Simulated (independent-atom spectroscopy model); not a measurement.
Model calculation of the angle-resolved photoelectron peak ratio of a uniform film on a substrate, with effective attenuation lengths from TPP-2M inelastic mean free paths (nominal band gaps) corrected for elastic scattering by the single-scattering albedo, Dirac-Hartree-Slater cross sections, magic-angle geometry in the dipole approximation. Angles are from the surface normal. Film SrTiO₃ (4.9 g/cm³) on MgO (3.58 g/cm³), photon energy 1253.6 eV, peaks Ti 2p3/2 (film) and Mg 2s (substrate).

Attenuation lengths: 1.39 nm for the film peak in the film, 1.91 nm for the substrate peak in the film and 2.41 nm in the substrate.

Question: The model is R = R∞·[1 − exp(−d/(L_f cos θ))]/exp(−d/(L_s cos θ)), with L_f and L_s the lengths of the film and substrate peaks in the film, and R∞ = 1.674 the ratio of the two bulk signals. How thick is the film?

```
emission angle (°)  film/substrate ratio
                 0                 0.406
                10                 0.413
                20                 0.434
                30                 0.474
                40                 0.540
                45                 0.589
                50                 0.653
                55                 0.740
```

Answer: d = 0.32 nm. At normal emission 1 − exp(−d/L_f) = 0.205 and exp(−d/L_s) = 0.846, which gives R ≈ 0.406.
